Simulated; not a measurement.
A distorted cell of ZrIr3 (Cu3Au type):

```
CELL_PARAMETERS angstrom
      7.82139     0.00000     0.00000
      3.91070     3.91070     0.00000
      3.91070     0.00000     3.91070
ATOMIC_POSITIONS crystal
  Zr 0.02301 0.00000 0.95397
  Zr 0.47699 0.00000 0.04603
  Ir 0.00000 0.50000 0.00000
  Ir 0.50000 0.50000 0.00000
  Ir 0.49154 0.51693 0.50000
  Ir 0.00846 0.48307 0.50000
  Ir 0.00846 0.00000 0.50000
  Ir 0.49154 0.00000 0.50000
```

Computed with LDA (plane waves to 420 eV, PAW, scalar-relativistic). k mesh 12×12×12 (Γ-centred), Fermi-Dirac smearing 0.05 eV. Compression counts positive. With partly filled bands, energies and forces of such displacements shift with the k mesh and the smearing. Spin-orbit coupling is left out, though Ir is heavy. ZrIr3 is run without spin polarisation. ZrIr3 was relaxed with its symmetry unable to fall.

**Question.** What forces act on the atoms (eV/Å, Cartesian)?

**Answer.** 
```
atom      Fx      Fy      Fz
----  ------  ------  ------
Zr1    0.000   0.000   3.347
Zr2    0.000   0.000  -3.347
Ir3    0.000   0.000   0.000
Ir4    0.000   0.000   0.000
Ir5    0.000  -2.503   0.000
Ir6    0.000   2.503   0.000
Ir7   -2.503   0.000   0.000
Ir8    2.503   0.000   0.000
```

**Question.** What is the stress tensor (GPa)?

**Answer.** 
```
    4.8      0.0      0.0
    0.0      4.8      0.0
    0.0      0.0      6.0
```
The pressure, a third of the trace, is 5.2 GPa.

(For displaced atoms, the force is minus the slope of the energy, and its curvature is a force constant, which sets phonon frequencies.)
